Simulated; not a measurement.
CsI:
Space group Pm-3m (No. 221); a = 4.637 Å, b = 4.637 Å, c = 4.637 Å, α = 90.00°, β = 90.00°, γ = 90.00°

| atom | site | symmetry | x | y | z |
|---|---|---|---|---|---|
| Cs | 1a | m-3m | 0.0000 | 0.0000 | 0.0000 |
| I | 1b | m-3m | 0.5000 | 0.5000 | 0.5000 |

This is the HSE06-relaxed structure.

Task: All from plane-wave PAW HSE06, unless another level is named. Predict the smallest direct gap on the standard path.

Result: 4.83 eV.

Task: Predict the band gap.

Result: 4.73 eV (indirect).

Task: And the gap with spin–orbit coupling?

Result: 4.48 eV (at the special points and the edges found without it).

Task: And the conduction-band minimum?

Result: at Γ.

Task: Next, the valence-band maximum, without spin–orbit coupling?

Result: at M. With spin–orbit coupling, Γ lies highest among the special points, and the gap becomes direct.

The HSE06 relaxation kept the symmetry of its start. The hybrid was solved on a coarse mesh, the path and, where they were found, the r²SCAN edge points; its band edges are the extreme levels among these. Scalar-relativistic: spin–orbit coupling is off unless named, which matters more the heavier the elements.

Potentials: the later of the program's two PAW sets.
